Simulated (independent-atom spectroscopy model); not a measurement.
Calculated thin-foil intensities (RBEB ionisation, xraylib yields and rates) for an ideal detector. Only a fixed set of main lines is modelled (Kα, Kβ; from Sc Lℓ, Lη, Lα, Lβ1-4,6,15, Lγ1-3; from Gd Mα and Mβ, which are rough), and Siegbahn partners within 80 eV are merged at their weighted mean. Lines under 0.5 % are left out. Conditions: 80 keV beam, spectrum up to 20 keV.

Q: Every element of the compound shows at least one peak. Which elements are present, and in what ratio?

```tsv
energy (keV)	relative intensity
1.291	14.6
1.328	5.5
2.195	100.0
2.281	53.2
5.743	0.76
6.491	17.9
7.204	1.5
7.248	7.8
7.370	2.1
7.636	3.0
8.426	1.4
8.722	2.6
8.737	0.86
9.899	5.2
9.989	46.0
11.481	0.64
11.561	2.2
11.824	17.5
11.923	9.6
11.992	2.5
13.830	3.5
14.158	0.57
14.262	0.70
```

In this model the signal per atom, relative to the largest, is 0.537 for the peak at 6.491, 1.00 for the peak at 2.195.

A: DyHg₃. Assignments: 1.291 Dy Mα1,2, 1.328 Dy Mβ, 2.195 Hg Mα1,2, 2.281 Hg Mβ, 5.743 Dy Lℓ, 6.491 Dy Lα1,2, 7.204 Dy Lβ4, 7.248 Dy Lβ1, 7.370 Dy Lβ3, 7.636 Dy Lβ2,15, 8.426 Dy Lγ1, 8.722 Hg Lℓ, 8.737 Dy Lγ2,3, 9.899 Hg Lα2, 9.989 Hg Lα1, 11.481 Hg Lβ6, 11.561 Hg Lβ4, 11.824 Hg Lβ1, 11.923 Hg Lβ2,15, 11.992 Hg Lβ3, 13.830 Hg Lγ1, 14.158 Hg Lγ2, 14.262 Hg Lγ3. Intensity over signal per atom gives Dy 17.9/0.537 ≈ 33, Hg 100.0/1.00 ≈ 100, in the ratio 1 : 3.
